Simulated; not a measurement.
**Calculated with an electronic-structure code: YbNi2, relaxation**

Run with:

```bash
dft run input.yaml --threads 2 --pin off --max-ram 4096MiB --backend cpu --events-out ev --progress --plain --runs-dir out
```

Input:

```yaml
crystal:
  lattice:
    - [-0.055248, 3.219736, 3.234176]
    - [3.279992, -0.072318, 3.251246]
    - [3.144181, 3.100995, 0.063492]
  atoms:
    - { symbol: Yb, position: [0.48086, 0.500087, 0.500728], spin: 1.0 }
    - { symbol: Ni, position: [0.267237, 0.261835, 0.226518], spin: -2.0 }
    - { symbol: Ni, position: [0.755389, 0.74872, 0.75012], spin: 2.0 }
kpoints:
  mp_grid: { grid: [5, 5, 5], shift: [0.0, 0.0, 0.0] }
magnetization:
  spin_polarized: true
scf:
  occupations: { method: fermi_dirac, width: 0.05 }
  lower_state_search: "off"
hamiltonian:
  pseudopotentials: { kind: paw }
  xc: pbe
basis:
  ecutwfc: 420
  fft_grid_basis: typed
relax:
  max_steps: 40
  cell: { p_target: 0.0 }
  f_tol: 0.03
output:
  forces: true
  stress: true
  eigenvalues: true
  bader: true
  populations: true
  elf: true
  write_potential: true
  volumetric_format: npy
  dos:
    e_range: [-12, 8]
    de: 0.05
    projected: { site_lists: { Ni: [Ni], Yb: [Yb] } }
  write_density: true
checkpoint:
  read: saved_state
```

Origin of the cell: a cell with a point defect, so it need not be a known compound.

The saved state is a converged single point of the same cell, with its larger moments on Yb1 down.

Steps («new basis» is an SCF on plane waves selected anew at the same cell):

```tsv
step	ΔF (meV/atom)	max force component (eV/Å)	P (GPa)	volume (Å³)	SCF iterations	step was
1	0.0	0.533	-6.27	66.43	28	accepted
2	-99.2	0.154	-2.56	59.54	21	accepted
3	-108.7	0.055	1.90	55.31	19	accepted
4	-134.3	0.101	0.05	56.72	20	accepted
5	-203.9	0.099	1.94	55.01	22	accepted
6	-291.8	0.115	2.08	54.44	22	accepted
7	-376.9	0.149	1.40	54.26	23	accepted
8	-458.1	0.149	1.54	53.30	24	accepted
9	-531.9	0.306	1.18	52.77	25	accepted
10	-611.2	0.317	0.33	52.09	25	accepted
11	-693.5	0.120	1.47	50.67	25	accepted
12	-778.1	0.181	0.19	50.36	23	accepted
13	-822.2	0.407	2.37	48.56	24	accepted
14	-823.8	0.629	-1.76	49.82	30	accepted
15	-812.2	0.729	2.20	48.66	25	rejected
16	-835.6	0.008	0.40	49.04	37	accepted
17	-835.7	0.001	0.00	49.17	18	accepted
18	-876.9	0.002	3.65	49.17	30	new basis
19	-900.1	0.012	2.53	49.96	26	accepted
20	-918.5	0.013	1.14	51.08	24	accepted
21	-922.3	0.014	0.12	51.90	23	accepted
22	-922.6	0.001	-0.02	51.89	18	accepted
23	-924.0	0.001	0.19	51.89	19	new basis
24	-924.1	0.000	0.03	52.04	11	accepted
25	-924.1	0.000	0.00	52.07	14	accepted
26	-924.1	0.000	0.00	52.07	10	new basis
```

Before:

Space group P1 (No. 1); the run's cell has a = 4.564 Å, b = 4.619 Å, c = 4.417 Å, α = 59.69°, β = 60.20°, γ = 61.37°. Shortest distances: Ni–Yb 2.61 Å, Ni–Ni 3.13 Å.

After:

Space group P6/mmm (No. 191); the run's cell has a = 3.936 Å, b = 5.528 Å, c = 3.881 Å, α = 45.40°, β = 90.00°, γ = 69.14°. Shortest distances: Ni–Ni 2.27 Å, Ni–Yb 2.99 Å.

```yaml
crystal:
  lattice:
    - [-0.64490, 1.84627, 3.41571]
    - [4.31463, -0.59450, 3.40397]
    - [3.66559, 1.27627, 0.00238]
  atoms:
    - { symbol: Yb, position: [0.50116, 0.50355, 0.49246] }
    - { symbol: Ni, position: [0.16783, 0.17021, 0.32579] }
    - { symbol: Ni, position: [0.83450, 0.83688, 0.65912] }
```

- Free energy lowered by: 924.1 meV/atom
- Volume change: -21.61 %
- Final pressure: 0.00 GPa
- Relaxation steps listed: 26
- Gap on the mesh: none (metal)
- Total moment: 0.27 μB

Caveats: a starting moment was lost; f shells without a U or exact exchange are poorly placed; no spin-orbit coupling, though heavy elements are present; the k mesh is coarse if the cell is a metal; the magnetic state was chosen at the start cell and may not be the lowest after relaxing.

It ran for 26 min on 2 threads of Arm Neoverse V1 (shared host), peak memory 0.64 GiB, from a saved density.
